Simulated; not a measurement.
NiTe2:
```yaml
crystal:
  lattice:
    - [5.84337, 0.00000, 0.00000]
    - [0.00000, 6.19438, 0.00000]
    - [0.00000, 0.00000, 29.00000]
  atoms:
    - { symbol: Ni, position: [0.00000, 0.00000, 0.50000] }
    - { symbol: Ni, position: [0.50000, 0.50000, 0.50000] }
    - { symbol: Te, position: [0.12684, 0.35825, 0.47246] }
    - { symbol: Te, position: [0.87316, 0.64175, 0.52754] }
    - { symbol: Te, position: [0.37316, 0.85825, 0.47246] }
    - { symbol: Te, position: [0.62684, 0.14175, 0.52754] }
```
Free-standing layer in the xy plane with vacuum along z and no interaction between images.

Relaxed with r²SCAN+D4.

### Question
Tabulate the total density of states from r²SCAN+D4 in a plane-wave PAW code.

### Answer
States/eV per cell of 6 atoms, means over 0.25 eV bins, energy of the bin centre from the valence-band maximum.

| E (eV) | total |
|---|---|
| -7.90 | 0.00 |
| -7.65 | 0.00 |
| -7.40 | 0.00 |
| -7.15 | 0.00 |
| -6.90 | 0.00 |
| -6.65 | 0.00 |
| -6.40 | 0.00 |
| -6.15 | 0.00 |
| -5.90 | 0.00 |
| -5.65 | 0.00 |
| -5.40 | 2.34 |
| -5.15 | 6.25 |
| -4.90 | 4.77 |
| -4.65 | 2.55 |
| -4.40 | 0.67 |
| -4.15 | 3.21 |
| -3.90 | 2.84 |
| -3.65 | 3.97 |
| -3.40 | 4.60 |
| -3.15 | 7.44 |
| -2.90 | 8.59 |
| -2.65 | 3.49 |
| -2.40 | 4.47 |
| -2.15 | 6.66 |
| -1.90 | 7.89 |
| -1.65 | 8.30 |
| -1.40 | 8.87 |
| -1.15 | 6.69 |
| -0.90 | 8.76 |
| -0.65 | 13.77 |
| -0.40 | 21.11 |
| -0.15 | 6.41 |
| 0.10 | 0.38 |
| 0.35 | 0.00 |
| 0.60 | 0.00 |
| 0.85 | 0.00 |
| 1.10 | 2.46 |
| 1.35 | 6.75 |
| 1.60 | 6.30 |
| 1.85 | 2.67 |
| 2.10 | 2.00 |
| 2.35 | 3.26 |
| 2.60 | 4.73 |
| 2.85 | 3.15 |
| 3.10 | 0.69 |
| 3.35 | 0.00 |
| 3.60 | 0.00 |
| 3.85 | 0.06 |
| 4.10 | 3.70 |
| 4.35 | 6.49 |
| 4.60 | 4.02 |
| 4.85 | 1.73 |

Space group P2_1/c (puckered pentagonal (PdSe2)-type). The layer was typed in or built on a layer type; whether it exists free-standing was not checked. Symmetry was held in the r²SCAN+D4 relaxation; whether a distortion lowers the energy is not shown. The run is not spin-polarised. Spin–orbit coupling is left out wherever it is not named.

Potentials: the later of the program's two PAW sets.
